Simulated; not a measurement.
A trial structure of LuCl₃ was built thus: random cell by space group and Wyckoff sites (R-3m, No. 166). Its size is a rough estimate.

```cif
data_structure
_symmetry_space_group_name_H-M 'R-3m:H'
_symmetry_Int_Tables_number 166
_cell_length_a 6.0752
_cell_length_b 6.0752
_cell_length_c 11.3465
_cell_angle_alpha 90.000
_cell_angle_beta 90.000
_cell_angle_gamma 120.000
_cell_volume 362.67
loop_
_atom_site_label
_atom_site_type_symbol
_atom_site_symmetry_multiplicity
_atom_site_Wyckoff_symbol
_atom_site_fract_x
_atom_site_fract_y
_atom_site_fract_z
_atom_site_occupancy
Lu1 Lu 3 a 0.00000 0.00000 0.00000 1
Cl1 Cl 9 e 0.16667 0.33333 0.33333 1
```

These are results of DFT PBE, scalar-relativistic, plane waves, PAW, not measurements. Cutoff 420 eV, Gaussian smearing, Γ-centred meshes. In between, the cell is made exact in the group found at 0.06 Å. The steps can't lower the symmetry of their start. No spin polarisation.

A guess keeps its type if space group and coordination stay and the shape of the cell changes little (axis ratios within about 15 %, angles within 6°); the volume may change.

Problem. Will the relaxed cell still be of the starting type?

Solution. It doesn't keep its type. The symmetry goes from R-3m (No. 166) to Pm-3m (No. 221). The volume per atom shrinks by 31.3 %, from 30.2 to 20.8 Å³. The shortest distance goes from 3.04 Å (Lu–Cl and Cl–Cl) to 3.08 Å (Lu–Cl and Cl–Cl). Counting neighbours within 15 % of an atom's shortest distance, the start has Cl 6, Lu 6 and the end Cl 12, Lu 12. In detail, at the end around Lu lie 12 Cl at 3.08 Å; Cl is surrounded by 4 Lu at 3.08 Å and 8 Cl at 3.08 Å.

```yaml
crystal:
  lattice:
    - [4.36221, 0.00000, 0.00000]
    - [0.00000, 4.36221, 0.00000]
    - [0.00000, 0.00000, 4.36221]
  atoms:
    - { symbol: Lu, position: [0.00000, 0.00000, 0.00000] }
    - { symbol: Cl, position: [0.50000, 0.00000, 0.50000] }
    - { symbol: Cl, position: [0.50000, 0.50000, 0.00000] }
    - { symbol: Cl, position: [0.00000, 0.50000, 0.50000] }
```

The last run used a 6×6×6 mesh for its 4-atom cell and Gaussian smearing of 0.02 eV. Symmetry constrained the relaxation, so the result can be a saddle point.

Wall times with 4 atoms in the input, where recorded: PBE single point, 5.6 s; PBE cell relaxation (2 runs), 6 to 78 s each. They ran on one thread of Intel Xeon at 2.7 GHz. Launch command: `dft run input.yaml --threads 1 --pin off --max-ram 2560MiB --backend cpu --events-out ev --progress --plain --runs-dir out`. Each time covers all that its run computed. The hosts were shared, and the program was a development build.
